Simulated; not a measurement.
## RbBiF₆: reading a single point

```
Bi Rb F
1.0
     3.90351    2.25369    2.66207
    -3.90351    2.25369    2.66207
     0.00000   -4.50738    2.66207
Bi Rb F
1 1 6
Direct
  0.00000 0.00000 0.00000
  0.50000 0.50000 0.50000
  0.71600 0.78900 0.10300
  0.10300 0.71600 0.78900
  0.78900 0.10300 0.71600
  0.28400 0.21100 0.89700
  0.89700 0.28400 0.21100
  0.21100 0.89700 0.28400
```

Method: r2SCAN, no spin polarisation; PAW, plane waves to 500 eV, 5×5×5 Γ-centred mesh, fermi-dirac occupations (width 0.1 eV), atoms fixed.

- Electronic structure: The gap is 5.23 eV, direct at the points sampled. A semilocal functional usually gives too small a gap.
- Forces: The largest is on F3 (and as large on other atoms): 2.52 eV/Å, components (-0.35, -1.82, -1.72). It makes 170° with the line to a nearest neighbour, Bi1 at 1.91 Å, pointing away from it.
- Band edges: Within 0.7 eV of the edges, the states project mainly on F p (99 %) below the gap and on F p (46 %) and Bi s (43 %) above it.
- Stress: The pressure is 10.3 GPa (compression positive), so with the atoms held at these fractions the cell would first expand; the forces are large, so a full relaxation may end otherwise. The principal stresses 9.5, 9.5, 11.7 GPa differ, so its shape would change too.

Origin: a database entry at a rescaled volume. 

Time and hardware: the run behind this (8 atoms in its input) took 60 s of wall time on one thread (processor not recorded). The program was a development build.
